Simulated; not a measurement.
C:
```cif
data_C12
_chemical_formula_sum 'C12'
_space_group_name_H-M_alt 'P43212'
_space_group_IT_number 96
_space_group_name_Hall 'P 4nw 2abw'
_cell_length_a 3.80228
_cell_length_b 3.80228
_cell_length_c 4.68121
_cell_angle_alpha 90.000
_cell_angle_beta 90.000
_cell_angle_gamma 90.000
loop_
_atom_site_label
_atom_site_type_symbol
_atom_site_symmetry_multiplicity
_atom_site_Wyckoff_symbol
_atom_site_fract_x
_atom_site_fract_y
_atom_site_fract_z
_atom_site_occupancy
C1 C 4 a 0.42429 0.42429 0.00000 1
C2 C 8 b 0.33329 0.12087 0.21642 1
```

Relaxed at zero pressure with PBE in a plane-wave PAW code.

Question: The volume is lowered by 6 % and shape and atoms relax at that volume. What pressure results, and how do the axes share the change?

Answer: 27.5 GPa; a -1.9 %, b -1.9 %, c -2.4 %; the energy rises by 28 meV/atom.

Question: The gap sampled on the k-mesh is 4.98 eV before. And after?

Answer: 5.07 eV.

Question: Give the new structure.

Answer: 
Space group P4₃2₁2 (No. 96); a = 3.732 Å, b = 3.732 Å, c = 4.568 Å, α = 90.00°, β = 90.00°, γ = 90.00°

```csv
atom,site,symmetry,x,y,z
C,4a,..2,0.4240,0.4240,0.0000
C,8b,1,0.3333,0.1205,0.2192
```

The phase is kept; no other phase was compared at this pressure.

Space group P4_32_12. The start of the workflow was typed in or built on a structure type; neither database checked (COD, Materials Project) lists it. It is not the phase usual at ambient conditions (space group No. 194, 227). The PBE relaxation kept the symmetry of its start; its stability against distortions is not shown here. The volume moved by 16 % from the start of the relaxation.

Potentials: the earlier of the program's two PAW sets.
